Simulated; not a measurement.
Input deck for the program, then the block of the output on the nuclei.

The cell is a computed structure from the Materials Project (it need not be an observed phase).

```yaml
crystal:
  lattice:
    - [8.944843, -2.599614, 0.0]
    - [8.944843, 2.599614, 0.0]
    - [0.0, 0.0, 5.362857]
  atoms:
    - { symbol: Mg, position: [0.746343, 0.253657, 0.704366] }
    - { symbol: Mg, position: [0.253657, 0.746343, 0.204366] }
    - { symbol: Mg, position: [0.964456, 0.423903, 0.814961] }
    - { symbol: Mg, position: [0.035544, 0.576097, 0.314961] }
    - { symbol: Mg, position: [0.576097, 0.035544, 0.814961] }
    - { symbol: Mg, position: [0.423903, 0.964456, 0.314961] }
    - { symbol: Ti, position: [0.141934, 0.647042, 0.764187] }
    - { symbol: Ti, position: [0.858066, 0.352958, 0.264187] }
    - { symbol: Ti, position: [0.647042, 0.141934, 0.264187] }
    - { symbol: Ti, position: [0.352958, 0.858066, 0.764187] }
    - { symbol: O, position: [0.346843, 0.066018, 0.692634] }
    - { symbol: O, position: [0.653157, 0.933982, 0.192634] }
    - { symbol: O, position: [0.066018, 0.346843, 0.192634] }
    - { symbol: O, position: [0.933982, 0.653157, 0.692634] }
    - { symbol: O, position: [0.559527, 0.699568, 0.058913] }
    - { symbol: O, position: [0.440473, 0.300432, 0.558913] }
    - { symbol: O, position: [0.699568, 0.559527, 0.558913] }
    - { symbol: O, position: [0.300432, 0.440473, 0.058913] }
    - { symbol: O, position: [0.006737, 0.153474, 0.923723] }
    - { symbol: O, position: [0.993263, 0.846526, 0.423723] }
    - { symbol: O, position: [0.36675, 0.63325, 0.806801] }
    - { symbol: O, position: [0.63325, 0.36675, 0.306801] }
    - { symbol: O, position: [0.846526, 0.993263, 0.923723] }
    - { symbol: O, position: [0.153474, 0.006737, 0.423723] }
kpoints:
  mp_grid: { grid: [5, 5, 4] }
scf:
  occupations: { method: fermi_dirac, width: 0.02 }
hamiltonian:
  xc: r2scan
  pseudopotentials: { kind: paw }
output:
  forces: true
  stress: true
  populations: true
  efg:
    quadrupole_moments_barn: { Mg: 0.1994, Ti: 0.247, O: -0.02558 }
    contact_densities: true
  write_density: true
  write_potential: true
  elf: true
  volumetric_format: npy
```

```sh
dft run input.yaml --threads 1 --pin off --max-ram 2560MiB --backend cpu --events-out ev --progress --plain --runs-dir out
```

Of the output, the block on the nuclei alone is shown; the set-up, the SCF iterations, energies, forces and stress are cut. One atom of each set with nearly equal values is shown.

```
--- PAW observables at the nuclei: V_zz in 10²¹ V/m², potentials from the cell's mean, atoms counted from 1 ---
  atom   1  Mg V_zz =    -1.476337   η = 0.1493   by run symmetry: allowed   C_q = -7.1181 MHz
            electrostatic potential = -1104.479666 V   contact ρ = 7781.421760 e/Å³
  atom   3  Mg V_zz =    +1.036267   η = 0.6697   by run symmetry: allowed   C_q = +4.9963 MHz
            electrostatic potential = -1105.185706 V   contact ρ = 7781.793253 e/Å³
  atom   7  Ti V_zz =    -2.657964   η = 0.6794   by run symmetry: allowed   C_q = -15.8745 MHz
            electrostatic potential = -2525.163618 V   contact ρ = 56730.220114 e/Å³
  atom  11  O  V_zz =    -1.422857   η = 0.4974   by run symmetry: allowed   C_q = +0.8801 MHz
            electrostatic potential = -624.257290 V   contact ρ = 2150.927482 e/Å³
  atom  15  O  V_zz =    -1.623706   η = 0.8614   by run symmetry: allowed   C_q = +1.0043 MHz
            electrostatic potential = -623.821181 V   contact ρ = 2151.752946 e/Å³
  atom  19  O  V_zz =    +1.812975   η = 0.1831   by run symmetry: allowed   C_q = -1.1214 MHz
            electrostatic potential = -623.888502 V   contact ρ = 2151.567613 e/Å³
  atom  21  O  V_zz =    -1.723340   η = 0.2228   by run symmetry: allowed   C_q = +1.0659 MHz
            electrostatic potential = -623.996680 V   contact ρ = 2151.362585 e/Å³
```

The run took 5.2 min of wall time (5.2 min of CPU time) and 1.6 GiB at its peak, on 1 thread of Arm Neoverse V1 (aarch64; 8 cores open to the job, memory cap 2.5 GiB, no GPU), a shared host with a load of 0.9 a core.

At this cell the r2SCAN pressure is -5 GPa, so with r2SCAN the cell would shrink if it were relaxed. The entry's cell may itself be off.
